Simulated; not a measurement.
An input:

Input:
```yaml
crystal:
  lattice:
    - [3.8261081738, 0.0, 0.0]
    - [0.0, 3.8261081738, 0.0]
    - [0.0, 0.0, 3.8261081738]
  atoms:
    - { symbol: W, position: [0.0, 0.0, 0.0] }
    - { symbol: O, position: [0.0, 0.0, 0.5] }
    - { symbol: O, position: [0.5, 0.0, 0.0] }
    - { symbol: O, position: [0.0, 0.5, 0.0] }
kpoints:
  mp_grid: { grid: [6, 6, 6] }
  band_path:
    path:
      - [[0.0, 0.0, 0.0], [0.0, 0.5, 0.0], [0.5, 0.5, 0.0], [0.0, 0.0, 0.0], [0.5, 0.5, 0.5], [0.0, 0.5, 0.0]]  # Γ-X-M-Γ-R-X
      - [[0.5, 0.5, 0.5], [0.5, 0.5, 0.0]]  # R-M
      - [VBM, CBM]
    npoints: 12
basis: { xc_grid: 2 }
hamiltonian:
  xc: pbe
  pseudopotentials: { kind: paw }
magnetization: { noncollinear: true, spin_orbit: true }
scf:
  n_extra_bands: 12
  convergence: { dr2_threshold: 0.0000000001 }
  occupations: { method: gaussian, width: 0.01 }
checkpoint: { write: soc.run }
output: { eigenvalues: true }
```

How many symmetry operations and irreducible k-points will the run report?

48 operations, 20 of 216 k-points.

With a cutoff of 420 eV, how many plane waves at Γ?

1045.

It took around 50 core-seconds (rough) on shared server cores.

Space group Pm-3m (ReO3 type). The first step of the workflow began from a Materials Project structure, measured or hypothetical; the Crystallography Open Database copy checked does not list it. COD files the formula under space group No. 2, 14, 62, 129, 130, 191, so this cell is another polymorph or a model. Whether it is the stable phase at ambient conditions was not checked. The cell was relaxed with PBE under the symmetry of its start. At this level the phase is dynamically unstable (imaginary phonons). No spin polarisation was allowed. No Hubbard U is applied.

Potentials: the later of the program's two PAW sets.

The program is a plane-wave DFT code.
